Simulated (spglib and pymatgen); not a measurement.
Film: CaS, Fm-3m (No. 225), a = b = c = 5.7047 Å, α = β = γ = 90.00°.

Substrate: InP, F-43m (No. 216), a = b = c = 5.9039 Å, α = β = γ = 90.00°; face (001).

**Question.** How well do low-index faces of CaS match InP (001)? Give a small common cell within about 3 % in length and 1 % in angle.

**Answer.** Several could match; the one computed here: lattice matching after Zur and McGill, cells up to 250 Å², about 3 % in length and 1 % in angle, strain as put on the film; geometry alone, chemistry at the interface ignored.

```tsv
film face	film meshes	substrate meshes	area (Å²)	side 1 (Å)	side 2 (Å)	angle (°)	strain 1 (%)	strain 2 (%)
(001)	9	8	139.4	11.81	11.81	90.0	-2.4	-2.4
(110)	none	–	–	–	–	–	–	–
(111)	15	12	209.1	11.81	18.67	71.6	-2.4	+1.0
(211)	none	–	–	–	–	–	–	–
```

InP: Structure: Materials Project mp-20351, relaxed with DFT.

The structure is the DFT-relaxed one (GGA, GGA+U or r2SCAN) of Materials Project entry mp-1672. Worked out with spglib and pymatgen to 0.01 Å.
